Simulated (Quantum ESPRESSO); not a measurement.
Field gradients of N$_{2}$ from the PAW reconstruction of the field gradient on a scalar-relativistic PBE ground state (a modified build of Quantum ESPRESSO, JTH datasets), 25 Ha, k-mesh 6×6×4 through Γ:

```yaml
crystal:
  lattice:
    - [4.08406, 0.00000, 0.00000]
    - [0.00000, 4.08406, 0.00000]
    - [0.00000, 0.00000, 5.34591]
  atoms:
    - { symbol: N, position: [0.90428, 0.90428, 0.00000] }
    - { symbol: N, position: [0.09572, 0.09572, 0.00000] }
    - { symbol: N, position: [0.59572, 0.40428, 0.50000] }
    - { symbol: N, position: [0.40428, 0.59572, 0.50000] }
```
The cell comes from the Materials Project (a computed structure). It is N2 in P4₂/mnm; whether this form has been observed was not checked. Stability against distortions was not tested. Forces on the atoms reach 0.39 eV/Å at this level.

Vzz is the sum of three terms, each taken along its main axis: the smooth valence density, the ions (nucleus and frozen core) with the augmentation charges of all other spheres, and the all-electron minus smooth density in the atom's own sphere. The split hangs on the datasets.  Cores are frozen. Against all-electron runs on small test molecules, this scheme's |Vzz| missed by under 1 % on N.

```tsv
site	smooth valence density	ions and other spheres	own sphere	Vzz (a.u.)
N (atoms 1, 2, 3, 4)	-1.480	1.044	___	___
```

### Question
What belongs in the gaps?

### Answer

- N (atoms 1, 2, 3, 4), own sphere: -0.758
- N (atoms 1, 2, 3, 4), Vzz (a.u.): -1.194
